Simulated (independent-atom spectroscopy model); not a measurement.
Model calculation of the angle-resolved photoelectron peak ratio of a uniform film on a substrate, with effective attenuation lengths from TPP-2M inelastic mean free paths (nominal band gaps) corrected for elastic scattering by the single-scattering albedo, Dirac-Hartree-Slater cross sections, magic-angle geometry in the dipole approximation. Angles are from the surface normal. Film InSb (5.4 g/cm³) on Al₂O₃ (3.95 g/cm³), photon energy 5414.7 eV, peaks Sb 2p3/2 (film) and Al 1s (substrate).

Attenuation lengths: 2.52 nm for the film peak in the film, 6.63 nm for the substrate peak in the film and 6.94 nm in the substrate.

Problem. The model is R = R∞·[1 − exp(−d/(L_f cos θ))]/exp(−d/(L_s cos θ)), with L_f and L_s the lengths of the film and substrate peaks in the film, and R∞ = 1.010 the ratio of the two bulk signals. How thick is the film?

```tsv
emission angle (°)	film/substrate ratio
0	0.257
10	0.261
20	0.273
30	0.296
40	0.333
45	0.360
50	0.395
55	0.440
```

Solution. d = 0.66 nm. At normal emission 1 − exp(−d/L_f) = 0.230 and exp(−d/L_s) = 0.905, which gives R ≈ 0.257.
